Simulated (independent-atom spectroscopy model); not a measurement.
Calculated: angle-resolved photoelectron peak ratio of a uniform film on a substrate, with effective attenuation lengths from TPP-2M inelastic mean free paths (nominal band gaps) corrected for elastic scattering by the single-scattering albedo, Dirac-Hartree-Slater cross sections, magic-angle geometry in the dipole approximation. Angles are from the surface normal. Film Hf (12.53 g/cm³) on SiC (3.21 g/cm³), photon energy 1486.7 eV, peaks Hf 4d5/2 (film) and C 1s (substrate).

Attenuation lengths: 1.87 nm for the film peak in the film, 1.78 nm for the substrate peak in the film and 2.32 nm in the substrate.

Q: The model is R = R∞·[1 − exp(−d/(L_f cos θ))]/exp(−d/(L_s cos θ)), with L_f and L_s the lengths of the film and substrate peaks in the film, and R∞ = 6.310 the ratio of the two bulk signals. How thick is the film?

```
emission angle (°)  film/substrate ratio
                 0                  1.35
                10                  1.38
                20                  1.45
                30                  1.59
                40                  1.82
                45                  2.00
                50                  2.24
                55                  2.56
```

A: d = 0.36 nm. At normal emission 1 − exp(−d/L_f) = 0.175 and exp(−d/L_s) = 0.817, which gives R ≈ 1.35.
